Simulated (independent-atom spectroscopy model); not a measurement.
X-ray reflectivity of C / SiO₂

Model calculation of the specular X-ray reflectivity by Parratt recursion with Névot-Croce roughness and Henke factors; no beam divergence or background; θ is the grazing angle of incidence, not 2θ. Photon energy 6930.3 eV; layers from the top.

```csv
layer,density (g/cm³),thickness (nm),roughness of its top (nm)
C,2.19,6.3,0.76
SiO₂,2.2,substrate,0.34
```

```
θ (°)  log₁₀ R
  0.1     0.00
 0.15     0.00
  0.2    -0.01
 0.25    -0.10
  0.3    -1.07
 0.35    -1.53
  0.4    -1.87
 0.45    -2.15
  0.5    -2.39
 0.55    -2.60
  0.6    -2.79
 0.65    -2.96
  0.7    -3.12
 0.75    -3.27
  0.8    -3.40
 0.85    -3.54
  0.9    -3.67
 0.95    -3.80
    1    -3.93
 1.05    -4.06
  1.1    -4.19
 1.15    -4.32
  1.2    -4.45
 1.25    -4.58
  1.3    -4.71
 1.35    -4.83
  1.4    -4.95
 1.45    -5.05
  1.5    -5.16
 1.55    -5.26
  1.6    -5.36
 1.65    -5.46
  1.7    -5.56
 1.75    -5.67
  1.8    -5.79
 1.85    -5.91
  1.9    -6.04
 1.95    -6.18
    2    -6.33
 2.05    -6.48
```

The reflectivity stays below one half from 0.3° on. Away from its ends the grid shows no minima deeper than 0.02 in log₁₀ R, and log₁₀ R is -6.5 at 2.05°.
